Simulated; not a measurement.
Formation energy of RaTe in the NiAs-type structure

Method: LDA, scalar-relativistic; no spin polarisation; PAW, 600 eV, 6×6×4 k-mesh, Gaussian smearing of 0.05 eV. The datasets are the program's generated set soft_2.

This is a trial structure: the heavier alkaline earths' oxides and chalcogenides take the rock-salt structure.

Symmetry: P6_3/mmc, No. 194, hexagonal system. Conventional cell: a = 4.891 Å, b = 4.891 Å, c = 8.594 Å, α = 90.00°, β = 90.00°, γ = 120.00°. Ra (site symmetry -3m) has 6 Te at 3.55 Å as nearest neighbours. Te (site symmetry -6m2) is surrounded by 6 Ra at 3.55 Å. (Shells end 15 % past the nearest neighbour.)

The elements were computed in their standard states with the same datasets, cutoff and functional (metals past bismuth relaxed, though not below 94.5 % of their measured volumes, the rest of the way estimated from pressure and bulk modulus). Total energies depend on the potentials used, so only differences within one code and one set of settings carry meaning.

Energy of the relaxed cell (4 atoms, smearing extrapolated to zero): -43675.853 eV. Elements, in eV/atom: Ra -15007.531, Te -6827.200.

Q: What is the formation energy?

A: [-43675.853 − (2 × -15007.531 + 2 × -6827.200)] / 4 = -1.60 eV/atom, or -154 kJ per mole of atoms.

The value is for 0 K, without zero-point energy. A negative value shows stability against the elements alone, not against other compounds or structures.

Formal charges Ra²⁺, Te²⁻ balance and leave closed shells on every ion, so a band insulator is expected, and the gap is 1.75 eV.

Semilocal functionals underestimate band gaps, commonly by a third or more. Scalar-relativistic only: spin–orbit splittings of the heavy atoms' levels are missing.

Wall times with 4 atoms in the input, where recorded: LDA fixed-volume relaxation (4 runs), 20 to 27 s each; LDA single point, 55 s. They ran on 4 threads of Arm Neoverse N1. Launch command: `dft run input.yaml --threads 4 --pin off --max-ram 4096MiB --backend cpu --events-out ev --progress --plain --runs-dir out`. This isn't a like-for-like benchmark. The hosts were shared, and the program was a development build.
